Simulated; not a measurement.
Question: Ti$_{2}$N (anti-rutile, space group No. 136) is relaxed with LDA (plane waves, PAW). What lattice parameters of the conventional cell result?

Answer: a = 4.861 Å, c = 2.980 Å.

Question: Give the free coordinates with the occupied sites.

Answer: In one choice of origin and axes:

| atom | site | symmetry | x | y | z |
|---|---|---|---|---|---|
| Ti | 4f | m.2m | 0.2971 | 0.2971 | 0.0000 |
| N | 2a | m.mm | 0.0000 | 0.0000 | 0.0000 |

Question: Is it a metal or does it have a gap at this level?

Answer: No gap at this level.

Space group P4_2/mnm (anti-rutile). The workflow started from a Materials Project entry (that database holds measured and hypothetical structures alike); the Crystallography Open Database files this formula in space group No. 136, but the cells were not matched. Its standing as an ambient phase is unchecked. The cell was relaxed with LDA under the symmetry of its start; of distortions, only those at the zone centre were tested. No spin polarisation was allowed.

Potentials: the later of the program's two PAW sets.
